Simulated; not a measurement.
**Question.** Each is relaxed and computed with LDA (plane waves, PAW). Which is the only one with a gap?
A. Li4H4Rh, I4/m (Li on 8h, H on 8h, Rh on 2a)
B. CsZn4As3, P4/mmm (Cs on 1b, Zn on 4i, As on 2h, As on 1a)
C. Cs3HSe2O8, C2/m (Pearson symbol mS28)
D. SrP3, C2/m (Pearson symbol mS32)

**Answer.** C, Cs3HSe2O8, C2/m (Pearson symbol mS28). Cs3HSe2O8: gap 4.02 eV (indirect); SrP3: metal; CsZn4As3: metal; Li4H4Rh: metal. Standing as an ambient phase not checked: Cs3HSe2O8, C2/m (Pearson symbol mS28); SrP3, C2/m (Pearson symbol mS32); CsZn4As3, P4/mmm (Cs on 1b, Zn on 4i, As on 2h, As on 1a); Li4H4Rh, I4/m (Li on 8h, H on 8h, Rh on 2a). All cells were relaxed under the symmetry of their starts (and spin orders); stability against distortions was not tested throughout. Rows with no word on spin ran without spin polarisation. Scalar-relativistic: spin–orbit coupling is off unless named, which matters more the heavier the elements.

Potentials: the later of the program's two PAW sets.
